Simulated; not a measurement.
Hf2SiB2:
```xyz
5
Lattice="3.1288 0.0000 0.0000 -1.5644 2.7097 0.0000 0.0000 0.0000 7.6273" Properties=species:S:1:pos:R:3 pbc="T T T"
Hf     0.0000     1.8064     5.4989
Hf     0.0000     1.8064     2.1283
Si     0.0000     0.0000     0.0000
B      0.0000     0.0000     3.8136
B      1.5644     0.9032     3.8136
```

Relaxed with PBEsol. Special points in fractions of this cell's reciprocal vectors: Γ (0.000, 0.000, 0.000); M (0.500, 0.000, 0.000); K (0.333, 0.333, 0.000); A (0.000, 0.000, 0.500); L (0.500, 0.000, 0.500); H (0.333, 0.333, 0.500).

### Question
List the band energies nearest the Fermi level at these points for plane-wave PAW PBEsol with spin–orbit coupling.

### Answer
In eV from the Fermi level; about four levels below and three above (degenerate sets whole), none deeper than 8.9 eV; points with the same levels are listed once.

| k | below | above |
|---|---|---|
| Γ | -2.12 -2.12 -2.09 -2.09 | 1.09 1.09 1.09 1.09 |
| M | -2.19 -2.19 -1.33 -1.33 | 1.67 1.67 2.43 2.43 |
| K | -2.25 -2.15 -0.22 0.00 | 1.97 2.06 2.09 |
| A | -2.11 -2.11 -0.80 -0.80 | 0.97 0.97 0.98 0.98 |
| L | -2.61 -2.61 -1.41 -1.41 | 0.99 0.99 1.50 1.50 |
| H | -2.38 -2.25 -0.49 -0.24 | 3.16 3.21 3.52 |

Space group P-6m2. The start of the workflow was typed in or built on a structure type; neither database checked (COD, Materials Project) lists it. Whether it is the stable phase at ambient conditions was not checked. The cell was relaxed with PBEsol under the symmetry of its start; whether a distortion lowers the energy is not shown. No spin polarisation was allowed.

Potentials: the earlier of the program's two PAW sets. The files were generated under PBE; for other functionals the program regenerates the frozen cores, and for LDA and PBEsol the local potential too.
